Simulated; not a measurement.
Phonons of rocksalt-structured LiAt

Level of theory: DFT, PBEsol, scalar-relativistic, no spin polarisation; plane waves to 600 eV with PAW datasets, Gaussian smearing of 0.05 eV. The datasets are the program's generated set soft_2.

```cif
data_structure
_symmetry_space_group_name_H-M 'P 1'
_symmetry_Int_Tables_number 1
_cell_length_a 4.3119
_cell_length_b 4.3119
_cell_length_c 4.3119
_cell_angle_alpha 60.000
_cell_angle_beta 60.000
_cell_angle_gamma 60.000
_cell_volume 56.69
loop_
_atom_site_label
_atom_site_type_symbol
_atom_site_fract_x
_atom_site_fract_y
_atom_site_fract_z
_atom_site_occupancy
Li1 Li 0.50000 0.50000 0.50000 1
At1 At 0.00000 0.00000 0.00000 1
```

The cell came from substitution into a structure type; whether the compound takes it is for experiment to say.

Force constants come from finite displacements in a 2×2×2 supercell (the unit cell's 6×6×6 k-mesh, folded to it); the long-range dipole term is included. Masses typed (u): At 210.0. Points in reciprocal vectors of this cell: Γ = (0.000, 0.000, 0.000), X = (0.500, 0.000, 0.500), U = (0.625, 0.250, 0.625), K = (0.375, 0.375, 0.750), L = (0.500, 0.500, 0.500), W = (0.500, 0.250, 0.750).

Frequencies at the named points (cm⁻¹, imaginary ones negative):
| point | ω (cm⁻¹) |
| --- | --- |
| Γ | 0 0 0 156 156 264 |
| X | 35 35 51 158 158 160 |
| U | 37 49 52 160 180 205 |
| K | 37 49 52 160 180 205 |
| L | 38 38 66 184 184 300 |
| W | 46 46 48 180 180 185 |

Problem. Is the structure dynamically stable along this path, and where does the spectrum end?

Solution. Yes: no branch is imaginary beyond numerical noise. The highest frequency is 300 cm⁻¹, at L. Points that don't fit the supercell are interpolated.

Problem. What does the harmonic approximation give for the vibrational free energy, entropy and heat capacity?

Solution. Zero-point energy 22.4 meV/atom.
```json
{"T (K)": "100", "F_vib (meV/atom)": "11.2", "S (J/K per mole of atoms)": "22.2", "C_V (J/K per mole of atoms)": "18.7"}
{"T (K)": "200", "F_vib (meV/atom)": "-20.0", "S (J/K per mole of atoms)": "36.8", "C_V (J/K per mole of atoms)": "22.9"}
{"T (K)": "300", "F_vib (meV/atom)": "-63.4", "S (J/K per mole of atoms)": "46.3", "C_V (J/K per mole of atoms)": "24.0"}
{"T (K)": "400", "F_vib (meV/atom)": "-115.2", "S (J/K per mole of atoms)": "53.3", "C_V (J/K per mole of atoms)": "24.4"}
{"T (K)": "500", "F_vib (meV/atom)": "-173.3", "S (J/K per mole of atoms)": "58.7", "C_V (J/K per mole of atoms)": "24.6"}
{"T (K)": "600", "F_vib (meV/atom)": "-236.6", "S (J/K per mole of atoms)": "63.2", "C_V (J/K per mole of atoms)": "24.7"}
{"T (K)": "700", "F_vib (meV/atom)": "-304.2", "S (J/K per mole of atoms)": "67.1", "C_V (J/K per mole of atoms)": "24.8"}
{"T (K)": "800", "F_vib (meV/atom)": "-375.4", "S (J/K per mole of atoms)": "70.4", "C_V (J/K per mole of atoms)": "24.8"}
{"T (K)": "900", "F_vib (meV/atom)": "-449.9", "S (J/K per mole of atoms)": "73.3", "C_V (J/K per mole of atoms)": "24.8"}
{"T (K)": "1000", "F_vib (meV/atom)": "-527.2", "S (J/K per mole of atoms)": "75.9", "C_V (J/K per mole of atoms)": "24.9"}
```

The highest mode, 300 cm⁻¹, is worth 430 K. At 300 K the heat capacity has reached 96 % of the classical limit 3R = 24.9 J/K per mole of atoms: a mode at k_BT already holds 92 % of its classical share, and one at 1.5 k_BT 83 %.

These numbers lack spin–orbit coupling. The cutoff lies a little under the one recommended for one of the datasets.

Timing: the PBEsol phonon run behind this needed 1.9 min on 4 threads (processor not recorded). The program was a development build.
